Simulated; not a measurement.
Values for one crystal, relaxed and computed with PBE (plane waves, PAW); other levels are named.

* **Volume per atom**: 13.39 Å³
* **Electronic character**: metallic (no gap)
* **Pressure derivative B′**: 4.6
* **Density of states at the Fermi level**: 0.11 states/eV per atom (mean over ±0.08 eV)
* **Gap with spin–orbit coupling**: none (metallic)
* **Bulk modulus (Birch–Murnaghan fit)**: 1710 kbar
* **Formation energy from the elements (no fitted shifts)**: -1.77 eV/atom

Which of these materials gives this?
A) HfSi2, Cmcm (Si on 4c, Si on 4c, Hf on 4c)
B) SiRh, P6/mmm (Rh on 3f, Si on 1a, Si on 2d)
C) ZrSiO, P4/nmm (Zr on 2c, Si on 2a, O on 2c)
D) NbSi, P6/mmm (Nb on 3f, Si on 1a, Si on 2d)

C, ZrSiO, P4/nmm (Zr on 2c, Si on 2a, O on 2c)

The workflow started from a Materials Project entry (that database holds measured and hypothetical structures alike); the Crystallography Open Database copy checked does not list it. Whether it is the stable phase at ambient conditions was not checked. Symmetry was held in the PBE relaxation; its stability against distortions is not shown here. No spin polarisation was allowed. The references are the lowest solids computed at this level, not always the standard phases (solids in place of the gases). Scalar-relativistic: spin–orbit coupling is off unless named, which matters more the heavier the elements.

Potentials: the later of the program's two PAW sets.
